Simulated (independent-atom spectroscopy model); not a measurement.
Model calculation of the specular X-ray reflectivity by Parratt recursion with Névot-Croce roughness and Henke factors; no beam divergence or background; θ is the grazing angle of incidence, not 2θ. Photon energy 17479.3 eV (λ = 0.7093 Å).

Question: A film of Nb lies on Al₂O₃ (density 3.95 g/cm³, roughness 0.73 nm). What thickness, density and surface roughness give this curve?

```
θ (°)  log₁₀ R
 0.06    -0.01
 0.07    -0.01
 0.08    -0.01
 0.09    -0.01
  0.1    -0.01
 0.11    -0.01
 0.12    -0.01
 0.13    -0.02
 0.14    -0.02
 0.15    -0.03
 0.16    -0.04
 0.17    -0.08
 0.18    -0.80
 0.19    -0.59
  0.2    -0.98
 0.21    -1.60
 0.22    -1.11
 0.23    -1.26
 0.24    -1.96
 0.25    -1.94
 0.26    -1.59
 0.27    -1.68
 0.28    -2.18
 0.29    -2.66
  0.3    -2.15
 0.31    -2.02
 0.32    -2.23
 0.33    -2.82
 0.34    -3.00
 0.35    -2.52
 0.36    -2.42
 0.37    -2.64
 0.38    -3.22
 0.39    -3.47
  0.4    -2.95
 0.41    -2.80
 0.42    -2.96
 0.43    -3.46
 0.44    -4.03
 0.45    -3.43
 0.46    -3.18
 0.47    -3.25
 0.48    -3.63
 0.49    -4.45
  0.5    -4.01
 0.51    -3.60
 0.52    -3.56
 0.53    -3.80
 0.54    -4.47
 0.55    -4.78
 0.56    -4.10
 0.57    -3.91
 0.58    -4.01
 0.59    -4.45
  0.6    -5.54
 0.61    -4.74
 0.62    -4.33
 0.63    -4.29
 0.64    -4.54
 0.65    -5.26
```

Answer: The curve was made with thickness 35.3 nm, density 7.95 g/cm³ and roughness 0.92 nm. In a fit the fringe spacing fixes the thickness, the fringe contrast, and the critical angle where the film's is the higher one, the density, and the decay at high angle the roughness. Three successive clear minima on this grid, from 0.49° to 0.6°, give λ/(2Δsin θ) ≈ 37 nm without a refraction correction.
